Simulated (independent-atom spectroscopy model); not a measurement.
**ErAg₂: electron backscattering and penetration**

Material: ErAg₂, density 10.323 g/cm³ (from a cell in the Crystallography Open Database). Monte Carlo simulation with 6000 electron tracks, free-atom Dirac elastic cross sections and the Joy-Luo stopping power; no straggling, secondaries or channelling.

Beam tilt 0° from the normal.

| beam (keV) | backscatter coefficient | mean exit energy / beam energy | depth holding 99 % of tracks (nm) | median deposition depth (nm) | radius holding 90 % of exits (nm) |
| --- | --- | --- | --- | --- | --- |
| 3 | 0.40 | 0.74 | 56 | 16 | 25 |
| 5 | 0.42 | 0.74 | 110 | 32 | 54 |
| 50 | 0.43 | 0.76 | 4100 | 1200 | 2200 |

Run: 1.3 s of CPU time on 1 thread of Intel(R) Xeon(R) Processor @ 2.60GHz (shared host), peak memory 0.87 GiB.
